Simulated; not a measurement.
## YbSb: computed property card

YbSb:
```
YbSb
1.0
    0.00000     3.05619     3.05619
    3.05619     0.00000     3.05619
    3.05619     3.05619     0.00000
Yb Sb
1 1
Direct
  0.50000   0.50000   0.50000
  0.00000   0.00000   0.00000
```

Space group Fm-3m (No. 225), rock salt; conventional cell a = b = c = 6.1124 Å, α = β = γ = 90.00°.

Method: DFT-PBEsol with PAW potentials. Geometry: relaxed at this level of theory. Other levels are named where they apply.

### Cell and energy

* **Volume per atom**: 28.55 Å³
* **Density**: 8.57 g/cm³
* **Formation energy from the elements (no fitted shifts)**: -0.86 eV/atom

### Electronic structure

- Electronic character = metallic (no gap)
- Density of states at the Fermi level = 1.6 states/eV per atom (mean over ±0.08 eV)
- Gap with spin–orbit coupling = none (metallic)

### Magnetism

- Magnetic order = non-magnetic (starting moments vanished)

### Mechanics

- Bulk modulus (Birch–Murnaghan fit): 49.2 GPa
- Pressure derivative B′: 4.2
- Elastic constants (relaxed ions, GPa): C11 = 127, C12 = 10.9, C44 = 2.6
- Mechanical stability: stable (all eigenvalues of C positive)

### Charges

- Bader charges = Yb +1.33, Sb -1.33 e

The workflow started from an entry of the Crystallography Open Database (COD). Whether it is the stable phase at ambient conditions was not checked. The PBEsol relaxation kept the symmetry of its start; its stability against distortions is not shown here. The workflow began spin-polarised and lost its moments. The 4f shell is in the valence. No Hubbard U is applied. Real YbSb has nearly trivalent Yb with an open 4f shell and local moments, which this non-magnetic solution does not describe; the values above belong to that solution, and a lower magnetic state is not ruled out. As this level gives no gap, shear constants depend on the k-mesh and smearing (Fermi–Dirac, 0.1 eV here). The references are the lowest solids computed at this level, not always the standard phases. Spin–orbit coupling is left out wherever it is not named.

Potentials: the later of the program's two PAW sets.
